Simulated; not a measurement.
CrSBr in space group Pmmn (No. 59; Cr on 2b, S on 2a, Br on 2a) at seven volumes, DFT-r²SCAN+D4 with PAW potentials, shape and atoms relaxed at each. One row is withheld.

| V (Å³/atom) | P (GPa) | gap on the k-mesh (eV) |
|---|---|---|
| 20.429 | ? | ? |
| 21.103 | 1.73 | 0.83 |
| 21.776 | 0.72 | 0.89 |
| 22.450 | 0.00 | 0.93 |
| 23.123 | -0.48 | 0.97 |
| 23.797 | -0.76 | 1.00 |
| 24.470 | -0.84 | 1.03 |

Question: Fit the shown pressures and predict the withheld one.

Answer: P = (3/2)B₀(x^(7/2) − x^(5/2))[1 + (3/4)(B′ − 4)(x − 1)] with x = (V₀/V)^(2/3). Least squares on the six rows gives V₀ = 22.440 Å³/atom, B₀ = 19.4 GPa, B′ = 13.35. At V = 20.429, x = 1.0646 and P = 3.19 GPa. The run itself gave 3.07 GPa.

Question: Do the same for the gap.

Answer: A parabola in y = ln(V/V₀) gives E_g = 0.93 + (1.4)y + (-3)y² eV; at y = -0.0939 that is 0.77 eV. The run gave 0.73 eV, so the parabola, extrapolated past the fitted volumes, misses how much faster the gap falls under compression. This alone does not show that the band edges move to other bands or points.

The first step of the workflow began from a Materials Project structure, measured or hypothetical; the Crystallography Open Database copy checked does not list it. Its standing as an ambient phase is unchecked. The cell was relaxed with r²SCAN+D4 under the symmetry of its start; whether a distortion lowers the energy is not shown. Magnetic state: ferromagnetic, chosen from 5 collinear starts compared on coarse meshes (ties went to the first, and starts can fall back to one state), not a proven ground state. Other orbital occupations within this spin state were not tried. No Hubbard U is applied. Scalar-relativistic: spin–orbit coupling is off unless named, which matters more the heavier the elements.

Potentials: the later of the program's two PAW sets.
